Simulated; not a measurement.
Crystals of one structure type (hcp (Mg type)), relaxed and computed with r²SCAN in a plane-wave PAW code.

```
crystal  a (Å)  V (Å³/atom)  K_Hill (GPa)  Θ_D (K)  spin order, net moment (μB/atom)  G_Hill (GPa)
-------  -----  -----------  ------------  -------  --------------------------------  ------------
Be       2.261         7.90           125     1530                not spin-polarised           168
Sc       3.289        24.99          56.8      392           ferromagnetic; net 0.68          36.0
Zr       3.246        23.51          94.9      279                not spin-polarised          37.0
Hf           ?            ?             ?        ?                not spin-polarised             ?
```

### Question
Some entries are withheld; supply them.

### Answer

- Hf, a (Å): 3.198
- Hf, V (Å³/atom): 22.35
- Hf, K_Hill (GPa): 111
- Hf, Θ_D (K): 249
- Hf, G_Hill (GPa): 59.3

Sc was computed as a ferromagnet, and its row belongs to that state. Real scandium is a paramagnet without magnetic order: r²SCAN tends to overestimate magnetism in metals. All cells were relaxed under the symmetry of their starts (and spin orders); stability against distortions was not tested throughout. Rows with no word on spin ran without spin polarisation. Spin–orbit coupling is left out wherever it is not named.

Potentials: the earlier of the program's two PAW sets.
